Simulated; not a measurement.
An input:

Input:
```yaml
crystal:
  lattice:
    - [3.219500525, 0.0, 0.0]
    - [-1.6097502625, 2.7881692422, 0.0]
    - [0.0, 0.0, 10.39164]
  atoms:
    - { symbol: Ga, position: [0.3333333333, 0.6666666667, 0.0] }
    - { symbol: N, position: [0.3333333333, 0.6666666667, 0.188698] }
    - { symbol: Ga, position: [0.6666666667, 0.3333333333, 0.248286] }
    - { symbol: N, position: [0.6666666667, 0.3333333333, 0.436984] }
    - { symbol: Zn, position: [0.3333333333, 0.6666666667, 0.496573] }
    - { symbol: O, position: [0.3333333333, 0.6666666667, 0.687875] }
    - { symbol: Zn, position: [0.6666666667, 0.3333333333, 0.748286] }
    - { symbol: O, position: [0.6666666667, 0.3333333333, 0.939589] }
kpoints:
  mp_grid: { grid: [9, 9, 3] }
hamiltonian:
  xc: r2scan
  pseudopotentials: { paw: { folder: ./paw }, kind: paw }
scf:
  occupations: { method: gaussian, width: 0.05 }
relax:
  f_tol: 0.02
  max_steps: 150
  cell: {}
output: { eigenvalues: true }
```

How many symmetry operations and irreducible k-points will the run report?

6 operations, 31 of 243 k-points.

With a cutoff of 500 eV, how many plane waves at Γ?

2359.

It took about 7 core-minutes (a rough figure) on shared server cores.

Space group P3m1. The start of the workflow was typed in or built on a structure type; the Crystallography Open Database copy checked does not list it. Its standing as an ambient phase is unchecked. Symmetry was held in the r²SCAN relaxation; its stability against distortions is not shown here.

Potentials: the earlier of the program's two PAW sets. The files were generated under PBE; for other functionals the program regenerates the frozen cores, and for LDA and PBEsol the local potential too.

The program is a plane-wave DFT code.
